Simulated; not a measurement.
Data:

Ga₂O₃:
```cif
data_Ga2O3
_chemical_formula_sum 'Ga2 O3'
_space_group_name_H-M_alt 'P-3m1'
_space_group_IT_number 164
_space_group_name_Hall '-P 3 2"'
_cell_length_a 2.99114
_cell_length_b 2.99114
_cell_length_c 6.84056
_cell_angle_alpha 90.000
_cell_angle_beta 90.000
_cell_angle_gamma 120.000
loop_
_atom_site_label
_atom_site_type_symbol
_atom_site_symmetry_multiplicity
_atom_site_Wyckoff_symbol
_atom_site_fract_x
_atom_site_fract_y
_atom_site_fract_z
_atom_site_occupancy
Ga1 Ga 2 d 0.33333 0.66667 0.20412 1
O1 O 1 a 0.00000 0.00000 0.00000 1
O2 O 2 d 0.66667 0.33333 0.30856 1
```

This is the r²SCAN-relaxed structure.

**Question.** All from DFT-r²SCAN with PAW potentials, unless another level is named. Give the Bader charges.

**Answer.** Ga +1.97, O -1.39 to -1.28 e.

The cell is a constructed one: a structure type filled with these elements; neither database checked (COD, Materials Project) lists it. It is not the phase usual at ambient conditions (space group No. 12, 167). The cell was relaxed with r²SCAN under the symmetry of its start. At this level the phase is mechanically unstable.

Potentials: the earlier of the program's two PAW sets. The files were generated under PBE; for other functionals the program regenerates the frozen cores, and for LDA and PBEsol the local potential too.
